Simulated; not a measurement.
Level of theory: DFT PBE, scalar-relativistic, plane waves, PAW. Plane waves to 420 eV, a 4×4×6 mesh through Γ for the 10-atom cell and 0.02 eV Gaussian smearing; no spin polarisation.

Formation energies are uncorrected and count from the elements' standard states at the same level.

Question: Find a candidate cubic wide-gap insulator that holds Ca and 2 more elements, with a gap near 3.3 eV, a formation energy near −0.38 eV/atom and a density near 2.28 g/cm³, in a cell of 5 atoms.

Answer: RbCaH3, space group Pm-3m (No. 221). Rb has 12 H at 3.21 Å and 8 Ca at 3.93 Å; Ca is surrounded by 6 H at 2.27 Å and 8 Rb at 3.93 Å; H has 2 Ca at 2.27 Å, 4 Rb at 3.21 Å and 8 H at 3.21 Å.

```
Rb Ca H
1.0
     4.54001    0.00000    0.00000
     0.00000    4.54001    0.00000
     0.00000    0.00000    4.54001
Rb Ca H
1 1 3
Direct
  0.00000 0.00000 0.00000
  0.50000 0.50000 0.50000
  0.00000 0.50000 0.50000
  0.50000 0.00000 0.50000
  0.50000 0.50000 0.00000
```

- Volume per atom: 18.72 Å³
- Density: 2.28 g/cm³
- Energy over the elements: −0.385 eV/atom
- Gap on the 4×4×6 mesh of the 10-atom cell: 3.28 eV

It comes from a database structure that was distorted and then relaxed. The answer needn't be unique; the calculation gave this one.

Kohn–Sham gaps at this level usually fall short of measured ones. With hydrogen, zero-point motion can shift formation energies by some tens of meV/atom. A later test with randomly moved atoms came back to the same energy, though modes that don't fit the test's cell weren't probed.

Wall-clock times with 10 atoms in the input, where recorded: PBE single point, 9.5 s; PBE cell relaxation, 65 s. They ran on one thread of Intel Xeon Platinum 8259CL (Skylake/Cascade Lake). Launch command: `dft run input.yaml --threads 1 --pin off --max-ram 2560MiB --backend cpu --events-out ev --progress --plain --runs-dir out`. Each time covers all that its run computed. The hosts were shared with other jobs. The program was a development build.
